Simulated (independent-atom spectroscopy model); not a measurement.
# Angle-resolved photoemission from 3 nm CoSi₂ on GaAs

Model calculation of the angle-resolved photoelectron peak ratio of a uniform film on a substrate, with effective attenuation lengths from TPP-2M inelastic mean free paths (nominal band gaps) corrected for elastic scattering by the single-scattering albedo, Dirac-Hartree-Slater cross sections, magic-angle geometry in the dipole approximation. Angles are from the surface normal. Film CoSi₂ (4.53 g/cm³) on GaAs (5.32 g/cm³), photon energy 1486.7 eV, peaks Co 2p3/2 (film) and Ga 2p3/2 (substrate).

Attenuation lengths: 1.26 nm for the film peak in the film, 0.749 nm for the substrate peak in the film and 0.826 nm in the substrate.

The ratio is R = R∞·[1 − exp(−d/(L_f cos θ))]/exp(−d/(L_s cos θ)), with L_f and L_s the first two lengths and R∞ = 0.9378 the ratio of the bulk signals, which holds the third.

```
emission angle (°)  film/substrate ratio
                 0                  46.8
                10                  50.0
                20                  61.4
                30                  89.8
                40                   168
                45                   262
```
